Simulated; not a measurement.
A relaxation computed with an electronic-structure code, from input to last step.

```yaml
crystal:
  lattice:
    - [-4.7317071105, 4.7317071105, 0.0]
    - [0.0, 4.7317071105, -4.7317071105]
    - [-4.7317071105, 0.0, -4.7317071105]
  atoms:
    - { symbol: V, position: [0.625, 0.375, 0.125] }
    - { symbol: V, position: [0.125, 0.875, 0.625] }
    - { symbol: V, position: [0.625, 0.125, 0.875] }
    - { symbol: V, position: [0.125, 0.625, 0.375] }
    - { symbol: V, position: [0.375, 0.625, 0.875] }
    - { symbol: V, position: [0.875, 0.125, 0.375] }
    - { symbol: V, position: [0.875, 0.375, 0.625] }
    - { symbol: V, position: [0.375, 0.875, 0.125] }
    - { symbol: V, position: [0.625, 0.875, 0.375] }
    - { symbol: V, position: [0.125, 0.375, 0.875] }
    - { symbol: V, position: [0.375, 0.125, 0.625] }
    - { symbol: V, position: [0.875, 0.625, 0.125] }
    - { symbol: Si, position: [0.0, 0.0, 0.0] }
    - { symbol: Ge, position: [0.5, 0.5, 0.5] }
    - { symbol: Ge, position: [0.75, 0.75, 0.75] }
    - { symbol: Si, position: [0.25, 0.25, 0.25] }
basis:
  ecutwfc: 420
kpoints:
  mp_grid: { grid: [8, 8, 8] }
hamiltonian:
  xc: pbe
scf:
  occupations: { method: gaussian, width: 0.1 }
output:
  forces: true
  stress: true
  eigenvalues: true
relax:
  adjacent_minimum: "off"
  f_tol: 0.015
  max_steps: 60
  cell: { stress_tol: 0.15 }
```

```bash
dft run input.yaml --threads 2 --pin off --max-ram 5120MiB --backend cpu --events-out ev --progress --plain --runs-dir out
```

All numbers below come from DFT PBE, scalar-relativistic, plane waves, PAW.

Of 5 frames 4 are shown, positions in Å and forces in eV/Å; the SCF threshold varies from step to step. Steps run on the plane waves of an earlier cell, with a Pulay correction in the pressure. The basis is chosen afresh for the last frame, the zero of the energies, and at times for earlier ones too; energy and pressure step there, also at an unchanged geometry.

```xyz
16
Lattice="-4.7317 4.7317 0.0000 0.0000 4.7317 -4.7317 -4.7317 0.0000 -4.7317" Properties=species:S:1:pos:R:3:forces:R:3 pbc="T T T" step=1 free_energy_over_end_meV_per_atom=6.88 pressure_GPa=0.11
V    -3.5488    4.7317   -2.3659    0.0000   -0.2369    0.2369
V    -3.5488    4.7317   -7.0976    0.0000    0.2369   -0.2369
V    -7.0976    3.5488   -4.7317   -0.2369    0.0000   -0.2369
V    -2.3659    3.5488   -4.7317    0.2369    0.0000    0.2369
V    -5.9146    4.7317   -7.0976    0.0000   -0.2369   -0.2369
V    -5.9146    4.7317   -2.3659    0.0000    0.2369    0.2369
V    -7.0976    5.9146   -4.7317   -0.2369    0.0000    0.2369
V    -2.3659    5.9146   -4.7317    0.2369    0.0000   -0.2369
V    -4.7317    7.0976   -5.9146    0.2369    0.2369    0.0000
V    -4.7317    2.3659   -5.9146   -0.2369   -0.2369    0.0000
V    -4.7317    2.3659   -3.5488    0.2369   -0.2369    0.0000
V    -4.7317    7.0976   -3.5488   -0.2369    0.2369    0.0000
Si    0.0000    0.0000    0.0000    0.0000    0.0000    0.0000
Ge   -4.7317    4.7317   -4.7317    0.0000    0.0000    0.0000
Ge   -7.0976    7.0976   -7.0976    0.0000    0.0000    0.0000
Si   -2.3659    2.3659   -2.3659    0.0000    0.0000    0.0000
16
Lattice="-4.7327 4.7327 0.0000 0.0000 4.7327 -4.7327 -4.7327 0.0000 -4.7327" Properties=species:S:1:pos:R:3:forces:R:3 pbc="T T T" step=2 free_energy_over_end_meV_per_atom=1.55 pressure_GPa=-0.02
V    -3.5495    4.7127   -2.3464    0.0000   -0.1177    0.1177
V    -3.5495    4.7527   -7.1191    0.0000    0.1177   -0.1177
V    -7.1191    3.5495   -4.7527   -0.1177    0.0000   -0.1177
V    -2.3464    3.5495   -4.7127    0.1177    0.0000    0.1177
V    -5.9159    4.7127   -7.1191    0.0000   -0.1177   -0.1177
V    -5.9159    4.7527   -2.3464    0.0000    0.1177    0.1177
V    -7.1191    5.9159   -4.7127   -0.1177    0.0000    0.1177
V    -2.3464    5.9159   -4.7527    0.1177    0.0000   -0.1177
V    -4.7127    7.1191   -5.9159    0.1177    0.1177    0.0000
V    -4.7527    2.3464   -5.9159   -0.1177   -0.1177    0.0000
V    -4.7127    2.3464   -3.5495    0.1177   -0.1177    0.0000
V    -4.7527    7.1191   -3.5495   -0.1177    0.1177    0.0000
Si    0.0000    0.0000    0.0000    0.0000    0.0000    0.0000
Ge   -4.7327    4.7327   -4.7327    0.0000    0.0000    0.0000
Ge   -7.0991    7.0991   -7.0991    0.0000    0.0000    0.0000
Si   -2.3664    2.3664   -2.3664    0.0000    0.0000    0.0000
16
Lattice="-4.7330 4.7330 0.0000 0.0000 4.7330 -4.7330 -4.7330 0.0000 -4.7330" Properties=species:S:1:pos:R:3:forces:R:3 pbc="T T T" step=3 free_energy_over_end_meV_per_atom=0.04 pressure_GPa=0.15
V    -3.5498    4.6936   -2.3271    0.0000    0.0183   -0.0183
V    -3.5498    4.7725   -7.1390    0.0000   -0.0183    0.0183
V    -7.1390    3.5498   -4.7725    0.0183    0.0000    0.0183
V    -2.3271    3.5498   -4.6936   -0.0183    0.0000   -0.0183
V    -5.9163    4.6936   -7.1390    0.0000    0.0183    0.0183
V    -5.9163    4.7725   -2.3271    0.0000   -0.0183   -0.0183
V    -7.1390    5.9163   -4.6936    0.0183    0.0000   -0.0183
V    -2.3271    5.9163   -4.7725   -0.0183    0.0000    0.0183
V    -4.6936    7.1390   -5.9163   -0.0183   -0.0183    0.0000
V    -4.7725    2.3271   -5.9163    0.0183    0.0183    0.0000
V    -4.6936    2.3271   -3.5498   -0.0183    0.0183    0.0000
V    -4.7725    7.1390   -3.5498    0.0183   -0.0183    0.0000
Si    0.0000    0.0000    0.0000    0.0000    0.0000    0.0000
Ge   -4.7330    4.7330   -4.7330    0.0000    0.0000    0.0000
Ge   -7.0996    7.0996   -7.0996    0.0000    0.0000    0.0000
Si   -2.3665    2.3665   -2.3665    0.0000    0.0000    0.0000
16
Lattice="-4.7334 4.7334 0.0000 0.0000 4.7334 -4.7334 -4.7334 0.0000 -4.7334" Properties=species:S:1:pos:R:3:forces:R:3 pbc="T T T" step=5 free_energy_over_end_meV_per_atom=0.00 pressure_GPa=0.08
V    -3.5500    4.6963   -2.3296    0.0000   -0.0002    0.0002
V    -3.5500    4.7704   -7.1371    0.0000    0.0002   -0.0002
V    -7.1371    3.5500   -4.7704   -0.0002    0.0000   -0.0002
V    -2.3296    3.5500   -4.6963    0.0002    0.0000    0.0002
V    -5.9167    4.6963   -7.1371    0.0000   -0.0002   -0.0002
V    -5.9167    4.7704   -2.3296    0.0000    0.0002    0.0002
V    -7.1371    5.9167   -4.6963   -0.0002    0.0000    0.0002
V    -2.3296    5.9167   -4.7704    0.0002    0.0000   -0.0002
V    -4.6963    7.1371   -5.9167    0.0002    0.0002    0.0000
V    -4.7704    2.3296   -5.9167   -0.0002   -0.0002    0.0000
V    -4.6963    2.3296   -3.5500    0.0002   -0.0002    0.0000
V    -4.7704    7.1371   -3.5500   -0.0002    0.0002    0.0000
Si    0.0000    0.0000    0.0000    0.0000    0.0000    0.0000
Ge   -4.7334    4.7334   -4.7334    0.0000    0.0000    0.0000
Ge   -7.1000    7.1000   -7.1000    0.0000    0.0000    0.0000
Si   -2.3667    2.3667   -2.3667    0.0000    0.0000    0.0000
```

It took 4.4 min on 2 threads of Arm Neoverse V1, with other jobs on the host, peak memory 0.93 GiB.